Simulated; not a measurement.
Polymorphs of Ca, each relaxed with the unnamed program at the r²SCAN+D4 level (PAW):

A: nearly bcc (W type) (I4/mmm)
a = 4.414 Å, b = 4.414 Å, c = 4.396 Å, α = 90.00°, β = 90.00°, γ = 90.00°

```tsv
atom	site	symmetry	x	y	z
Ca	2b	4/mmm	0.0000	0.0000	0.5000
```

B: dhcp (α-La type) (P6_3/mmc)
a = b = 3.9211 Å, c = 12.8558 Å, α = β = 90.00°, γ = 120.00°

```csv
atom,site,symmetry,x,y,z
Ca,2a,-3m.,0.0000,0.0000,0.0000
Ca,2c,-6m2,0.3333,0.6667,0.2500
```

C: fcc (Cu type) (Fm-3m)
a = 5.5458 Å, b = 5.5458 Å, c = 5.5458 Å, α = 90.00°, β = 90.00°, γ = 90.00°

```csv
atom,site,symmetry,x,y,z
Ca,4a,m-3m,0.0000,0.0000,0.0000
```

Put the candidates in order of energy per atom at 0 K, lowest first, for r²SCAN+D4.

C (+0 meV/atom), B (+6 meV/atom), A (+15 meV/atom)

Not the usual ambient phase: A; B. All cells were relaxed under the symmetry of their starts (and spin orders); stability against distortions was not tested throughout.

Energies hold the estimated change up to a 700 eV cutoff; steps of a few meV lie near the error of the meshes.

Potentials: the later of the program's two PAW sets.
